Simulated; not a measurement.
InP:
```
CELL_PARAMETERS angstrom
      0.00000     2.95331     2.95331
      2.95331     0.00000     2.95331
      2.95331     2.95331     0.00000
ATOMIC_POSITIONS crystal
  P  0.75000 0.75000 0.75000
  In 0.00000 0.00000 0.00000
```

Relaxed with r²SCAN.

Task: Give charges and volumes of the independent atoms from Bader basins, plane-wave PAW r²SCAN.

Result: 

```tsv
atom	Bader charge (e)	Bader volume (Å³)
P1	-0.97	29.9
In2	+0.97	21.6
```

Space group F-43m (zinc blende). The r²SCAN relaxation kept the symmetry of its start; of distortions, only those at the zone centre were tested.

Potentials: the later of the program's two PAW sets.
